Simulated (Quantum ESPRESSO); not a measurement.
Field gradients of LaI$_{3}$ from a PBE PAW density (pw.x of a modified build of Quantum ESPRESSO, JTH datasets) with the all-electron reconstruction of Petrilli and co-workers, 30 Ha, k-mesh 5×5×3 through Γ:

```xyz
8
Lattice="2.2276 -7.3147 0.0000 2.2276 7.3147 0.0000 0.0000 0.0000 10.1612" Properties=species:S:1:pos:R:3 pbc="T T T"
La     2.2276     3.5469     2.5403
La     2.2276    -3.5469     7.6209
I      2.2276    -2.1682     4.4069
I      2.2276     2.1682     5.7543
I      2.2276     2.1682     9.4875
I      2.2276    -2.1682     0.6737
I      2.2276     6.0592     7.6209
I      2.2276    -6.0592     2.5403
```
The cell comes from the Materials Project (a computed structure). It is LaI3 in Cmcm; whether this form has been observed was not checked. Stability against distortions was not tested. The run has no spin polarisation.

Vzz is the sum of three terms, each taken along its main axis: the smooth valence density, the ions (nucleus and frozen core) with the augmentation charges of all other spheres, and the all-electron minus smooth density in the atom's own sphere. The split hangs on the datasets.  Cores are frozen. La, I had no test against all-electron runs. Spin–orbit coupling is left out, a limit on La, I.

```
site                   smooth valence density  ions and other spheres  own sphere  Vzz (a.u.)
---------------------  ----------------------  ----------------------  ----------  ----------
La (atoms 1, 2)                        -0.075                   0.078           …           …
I1 (atoms 3, 4, 5, 6)                   0.052                  -0.062           …           …
I2 (atoms 7, 8)                         0.079                  -0.099           …           …
```

### Question
Some entries are withheld; supply them.

### Answer

- La (atoms 1, 2), own sphere: -0.602
- La (atoms 1, 2), Vzz (a.u.): -0.598
- I1 (atoms 3, 4, 5, 6), own sphere: -1.007
- I1 (atoms 3, 4, 5, 6), Vzz (a.u.): -1.017
- I2 (atoms 7, 8), own sphere: -1.982
- I2 (atoms 7, 8), Vzz (a.u.): -2.002
